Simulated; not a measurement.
From formation energies to a reaction energy: LaF5

All numbers below come from an electronic-structure code, DFT PBE, scalar-relativistic, plane waves, PAW. Settings: cutoff 420 eV, Γ-centred meshes spaced at most about 0.3 Å⁻¹, and about 0.25 Å⁻¹ or finer for metals (2π included), Gaussian smearing. No spin polarisation.

The zero of energy is the elements' standard structures at the same level (F₂ as a molecule); no fitted shifts are applied.

Temperature and zero-point effects are left out.

A trial structure of LaF5 (reached from: random cell; relaxed: space group P-6m2 (No. 187), a = 4.946 Å, c = 4.686 Å) has a formation energy of -2.384 eV/atom. At its composition the lowest mixture among the elements and 2 reference phases computed alike (others may be missing) consists of these:

| phase | source | ΔE_f (eV/atom) |
| --- | --- | --- |
| F2 (gas) | element | 0.000 |
| LaF3 (P-3c1) | Materials Project | -4.139 |

Problem. Write the balanced decomposition and find its energy per atom, per formula unit and per mole of formula units.

Solution. Balancing La and F gives LaF5 → F2 + LaF3. The left side holds 6 atoms, and the products take 2/6 (F2) and 4/6 (LaF3) of them. The mixture therefore lies at 2/6 × (0.000) + 4/6 × (-4.139) = -2.759 eV/atom. The reaction energy is -2.759 − (-2.384) = -0.375 eV/atom. Times 6 atoms that is -2.250 eV per LaF5, and times 96.485 it is -217 kJ per mole of LaF5. Decomposition is downhill, so the trial structure is unstable against this mixture. Entropy of the gas would favour the products further at finite temperature.
